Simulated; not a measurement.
SiC$_{3}$:
```cif
data_C3Si
_chemical_formula_sum 'C3 Si1'
_space_group_name_H-M_alt 'P-4m2'
_space_group_IT_number 115
_space_group_name_Hall 'P -4 -2'
_cell_length_a 2.78338
_cell_length_b 2.78338
_cell_length_c 4.09706
_cell_angle_alpha 90.000
_cell_angle_beta 90.000
_cell_angle_gamma 90.000
loop_
_atom_site_label
_atom_site_type_symbol
_atom_site_symmetry_multiplicity
_atom_site_Wyckoff_symbol
_atom_site_fract_x
_atom_site_fract_y
_atom_site_fract_z
_atom_site_occupancy
C1 C 1 a 0.00000 0.00000 0.00000 1
C2 C 2 g 0.50000 0.00000 0.21062 1
Si1 Si 1 c 0.50000 0.50000 0.50000 1
```

Relaxed with PBEsol.

Problem. Decompose the optical modes at the zone centre into irreducible representations, and say which are infrared and Raman allowed.

Solution. Point group -42m: Γ_opt = A1 + 2B2 + 3E. Infrared: B2, E. Raman: A1, B2, E.

Problem. Assign frequencies (DFPT, DFT-PBEsol with PAW potentials; without the LO–TO term).

Solution. E 469, E 755, B2 820, E 926, A1 987, B2 1050 cm⁻¹.

Subscripts of B labels follow the axes of the standard setting.

The start of the workflow was typed in or built on a structure type; neither database checked (COD, Materials Project) lists it. Whether it is the stable phase at ambient conditions was not checked. Symmetry was held in the PBEsol relaxation; whether a distortion lowers the energy is not shown. Its formation energy is positive at this level, so the cell may be metastable or incomplete.

Potentials: the earlier of the program's two PAW sets. The files were generated under PBE; for other functionals the program regenerates the frozen cores, and for LDA and PBEsol the local potential too.
